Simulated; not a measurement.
# Polymorphs of InGa

The calculation used DFT PBE, scalar-relativistic, plane waves, PAW. Settings: cutoff 420 eV, Γ-centred meshes spaced at most about 0.3 Å⁻¹, and about 0.25 Å⁻¹ or finer for metals (2π included), Gaussian smearing. No spin polarisation.

Formation energies are uncorrected and refer to the elements' standard structures at the same level.

Temperature and zero-point effects are left out. The comparison covers the computed candidates alone. For metals, differences of a few meV/atom aren't resolved.

Invented guesses were relaxed alike, and ends that match in structure were merged. ΔE counts from the first row. Coordination counts all near atoms (those within 1.25 times the shortest distance at each site; a plus sign parts nearer from farther groups). The ends were matched against large subsets of the Crystallography Open Database and the Materials Project, so a missing match doesn't prove that a structure is unreported.

| # | reached from | type and space group | atoms | Å³/atom | coordination | ΔE (meV/atom) | gap on mesh (eV) | in databases |
| --- | --- | --- | --- | --- | --- | --- | --- | --- |
| 1 | a known structure type | Cmmm (No. 65) | 2 | 23.7 | In 8+6, Ga 8+6 | 0 | 0.00 | - |
| 2 | NaTl (B32) type (Fd-3m) | NaTl (B32), Fd-3m (No. 227) | 4 | 23.7 | In 8+6, Ga 8+6 | 6 | 0.00 | no match |
| 3 | nickel arsenide type (P6_3/mmc) | nickel arsenide, P6_3/mmc (No. 194) | 4 | 25.5 | In 6+2, Ga 6 | 71 | 0.00 | no match |
| 4 | ZnTe type (F-43m) | zinc blende, F-43m (No. 216) | 2 | 31.5 | In 4, Ga 4 | 277 | 0.00 | no match |

The lowest: Space group Cmmm (No. 65), orthorhombic, a = 3.817 Å, b = 5.124 Å, c = 4.838 Å. In has 4 Ga at 3.08 Å, 4 In at 3.19 Å, 4 Ga at 3.52 Å and 2 In at 3.82 Å; Ga has 4 In at 3.08 Å, 4 Ga at 3.19 Å, 4 In at 3.52 Å and 2 Ga at 3.82 Å. Its energy over the elements is +0.06 eV/atom. It can't be a ground state, since the elements alone are lower. An observed structure of this formula, if there is one, may be missing.

```
In Ga
1.0
     1.90864   -2.56186    0.00000
     1.90864    2.56186    0.00000
     0.00000    0.00000    4.83759
In Ga
1 1
Direct
  0.00000 0.00000 0.00000
  0.50000 0.50000 0.50000
```

The second: Space group Fd-3m (No. 227), cubic, a = 7.236 Å. In is surrounded by 4 Ga at 3.13 Å, 4 In at 3.13 Å and 6 Ga at 3.62 Å; around Ga lie 4 Ga at 3.13 Å, 4 In at 3.13 Å and 6 In at 3.62 Å. Counting all near atoms, the first and the second both have In 8+6, Ga 8+6. Cells relaxed within their symmetry can be saddle points.

```cif
data_structure
_symmetry_space_group_name_H-M 'Fd-3m:1'
_symmetry_Int_Tables_number 227
_cell_length_a 7.2357
_cell_length_b 7.2357
_cell_length_c 7.2357
_cell_angle_alpha 90.000
_cell_angle_beta 90.000
_cell_angle_gamma 90.000
_cell_volume 378.83
loop_
_atom_site_label
_atom_site_type_symbol
_atom_site_symmetry_multiplicity
_atom_site_Wyckoff_symbol
_atom_site_fract_x
_atom_site_fract_y
_atom_site_fract_z
_atom_site_occupancy
In1 In 8 b 0.00000 0.00000 0.50000 1
Ga1 Ga 8 a 0.50000 0.00000 0.50000 1
```

Some types were kept out of the candidates beforehand, so the set may lack a known form.
